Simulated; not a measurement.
**From formation energies to a reaction energy: Sb2Se**

All numbers below come from DFT PBE, scalar-relativistic, plane waves, PAW. Settings: cutoff 420 eV, Γ-centred meshes spaced at most about 0.3 Å⁻¹, and about 0.25 Å⁻¹ or finer for metals (2π included), Gaussian smearing. No spin polarisation.

Formation energies are uncorrected and refer to the elements' standard structures at the same level.

Temperature and zero-point effects are left out. Weakly bound directions are ill-defined at this level, which has no dispersion term (Sb2Se3 Pnma). These runs have no spin–orbit coupling, which can matter for Sb. The reference form of Se is held partly by dispersion forces, which this level lacks.

A trial structure of Sb2Se (reached from: TiH2 type (I4/mmm); relaxed: space group I4/mmm (No. 139), a = 5.428 Å, c = 6.064 Å) has a formation energy of 0.395 eV/atom. It holds Sb–Sb chains (shortest 3.03 Å). At its composition the lowest mixture among the elements and 2 reference phases computed alike (others may be missing) consists of these:

```json
{"phase": "Sb (solid)", "source": "element", "ΔE_f (eV/atom)": "-0.002"}
{"phase": "Sb2Se3 (Pnma)", "source": "Materials Project", "ΔE_f (eV/atom)": "-0.263"}
```

The lowest database cell of Sb (-0.002) lies slightly below the reference, hence the non-zero entry.

Question: Write the balanced decomposition and find its energy per atom, per formula unit and per mole of formula units.

Answer: Balancing Sb and Se gives 3 Sb2Se → 4 Sb + Sb2Se3. The left side holds 9 atoms, and the products take 4/9 (Sb) and 5/9 (Sb2Se3) of them. The mixture therefore lies at 4/9 × (-0.002) + 5/9 × (-0.263) = -0.147 eV/atom. The reaction energy is -0.147 − (0.395) = -0.542 eV/atom. Times 3 atoms that is -1.626 eV per Sb2Se, and times 96.485 it is -157 kJ per mole of Sb2Se. Decomposition is downhill, so the trial structure is unstable against this mixture.
